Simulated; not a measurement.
Input and command of a calculation (plane waves; scalar-relativistic PAW potentials unless the input names others):

```yaml
crystal:
  lattice:
    - [0.0, 4.4996524826, 4.4996524826]
    - [4.4996524826, 0.0, 4.4996524826]
    - [4.4996524826, 4.4996524826, 0.0]
  atoms:
    - { symbol: Sr, position: [0.625, 0.625, 0.625] }
    - { symbol: Sr, position: [0.125, 0.625, 0.625] }
    - { symbol: Sr, position: [0.625, 0.625, 0.125] }
    - { symbol: Sr, position: [0.625, 0.125, 0.625] }
    - { symbol: Pt, position: [0.0, 0.0, 0.0] }
    - { symbol: Pt, position: [0.25, 0.25, 0.25] }
basis:
  ecutwfc: "80 eV"
kpoints:
  mp_grid: { grid: [8, 8, 8] }
hamiltonian:
  xc: pbe
scf:
  occupations: { method: gaussian, width: 0.1 }
  max_iter: 100
output:
  forces: true
  eigenvalues: true
  stress: true
```

```bash
dft run input.yaml --threads 1 --pin off --max-ram 2560MiB --backend cpu --events-out ev --progress --plain --runs-dir out
```

Abridged log:
```
Basis set: ecut = 80 eV, 307 PW (Γ), exchange–correlation on 40×40×40 points (8 copies of the dense FFT grid, shifted against one another)
Bands: 46, of which v1, the nominal top of the filled ones, is band 38 counted from 1 (37 counted from 0)
Symmetry: 48 space group operations
k-points: 29 of 512
SCF iter   1: F=—  HF=-38793.751807 eV  |F-HF|=—  |Δ(HF+E_count)|=         —  Δρ=5.57e-1  dr2=9.58e2  ethr=1.77e-3  ⟨swp⟩=8.2  Hψ=6241  notcnv=0
SCF iter   2: F=—  HF=-38523.612797 eV  |F-HF|=—  |Δ(HF+E_count)|=    2.70e2  Δρ=3.53e-1  dr2=2.62e2  ethr=1.77e-3  ⟨swp⟩=4.9  Hψ=5482  notcnv=0  defer=50
SCF iter   3: F=—  HF=-38381.011389 eV  |F-HF|=—  |Δ(HF+E_count)|=    1.43e2  Δρ=8.62e-2  dr2=1.01e1  ethr=1.77e-3  ⟨swp⟩=5.1  Hψ=4206  notcnv=0  defer=52
SCF iter   4: F=—  HF=-38375.010126 eV  |F-HF|=—  |Δ(HF+E_count)|=    6.00e0  Δρ=1.06e-2  dr2=2.27e-1  ethr=1.77e-3  ⟨swp⟩=3.2  Hψ=3022  notcnv=0  defer=53
SCF iter   5: F=—  HF=-38374.934537 eV  |F-HF|=—  |Δ(HF+E_count)|=   7.56e-2  Δρ=2.46e-3  dr2=1.75e-2  ethr=2.99e-4  ⟨swp⟩=3.4  Hψ=2545  notcnv=0  defer=53
SCF iter   6: F=—  HF=-38374.934383 eV  |F-HF|=—  |Δ(HF+E_count)|=   1.54e-4  Δρ=3.04e-4  dr2=2.13e-4  ethr=2.30e-5  ⟨swp⟩=2.1  Hψ=2075  notcnv=0  defer=53
SCF iter   7: F=—  HF=-38374.934513 eV  |F-HF|=—  |Δ(HF+E_count)|=   1.30e-4  Δρ=8.39e-5  dr2=1.48e-5  ethr=2.81e-7  ⟨swp⟩=2.2  Hψ=1724  notcnv=0  defer=53
SCF iter   8: F=—  HF=-38374.905419 eV  |F-HF|=—  |Δ(HF+E_count)|=   2.91e-2  Δρ=6.17e-5  dr2=1.39e-5  ethr=1.95e-8  ⟨swp⟩=3.0  Hψ=2675  notcnv=0  defer=53
SCF iter   9: F=—  HF=-38374.905417 eV  |F-HF|=—  |Δ(HF+E_count)|=   1.37e-6  Δρ=3.64e-5  dr2=4.98e-6  ethr=1.83e-8  ⟨swp⟩=1.1  Hψ=1285  notcnv=0  defer=53
SCF iter  10: F=—  HF=-38374.905416 eV  |F-HF|=—  |Δ(HF+E_count)|=   9.71e-7  Δρ=5.24e-6  dr2=1.17e-7  ethr=6.55e-9  ⟨swp⟩=2.7  Hψ=1629  notcnv=0  defer=53
SCF iter  11: F=-38374.905416 eV  HF=-38374.905416 eV  |F-HF|=9.82e-10  |Δ(HF+E_count)|=   1.37e-8  Δρ=1.01e-6  dr2=4.10e-9  ethr=1.32e-10  ⟨swp⟩=12.0  Hψ=5423  notcnv=0
SCF 1 converged in 11 iterations: F = -38374.905416 eV  dr2 = 4.10e-9
SCF converged after 11 iterations
Free energy (F): -38374.905416 eV
Harris-Foulkes:  -38374.905416 eV  (|F-HF|=9.82e-10)
Internal energy: -38374.871979 eV  (E = F + TS)
E sigma→0 (E₀):  -38374.888698 eV
Entropy (-TS):   -0.033437 eV (-5.573 meV/atom)
Fermi energy:    12.654985 eV
--- Forces (eV/Å), atoms counted from 1 ---
  atom   1  Sr     0.00000000     0.00000000     0.00000000
  atom   2  Sr     0.00000000     0.00000000     0.00000000
  atom   3  Sr     0.00000000     0.00000000     0.00000000
  atom   4  Sr     0.00000000     0.00000000     0.00000000
  atom   5  Pt     0.00000000     0.00000000     0.00000000
  atom   6  Pt     0.00000000     0.00000000     0.00000000
--- Stress (GPa, compression-positive) ---
      -34.155988       0.000000       0.000000
        0.000000     -34.155988       0.000000
        0.000000       0.000000     -34.155988
  P = ⅓ Tr σ = -34.1560 GPa (-341.560 kbar)
```

Question: Find the fault.

Answer: The fault is a cutoff far too low (basis.ecutwfc: 420 → "80 eV", the first being the value of the sound run). Setting it back cures it. The log, from which this was withheld above, says: «Warning: basis.ecutwfc = 80 eV is below the records' recommended 420 eV, and the density's cutoff is lower with it unless basis.ecutrho_ratio is high enough to keep the records' density cutoff: compare with a run at a higher cutoff» The run converged all the same, with an energy at zero smearing 140.7 eV/atom above the reference's, pressure -34.16 GPa, largest force 0.000 eV/Å, no gap on the mesh, so convergence alone doesn't show that an input is right. A reference run on usual settings, whose relaxation ended at this geometry, converged, and the end of its own relaxation has pressure 0.00 GPa, largest force 0.000 eV/Å, no gap on the mesh.

It took 1.8 s on 1 thread of Intel(R) Xeon(R) Platinum 8375C CPU @ 2.90GHz (Ice Lake), with other jobs on the host, peak memory 0.33 GiB.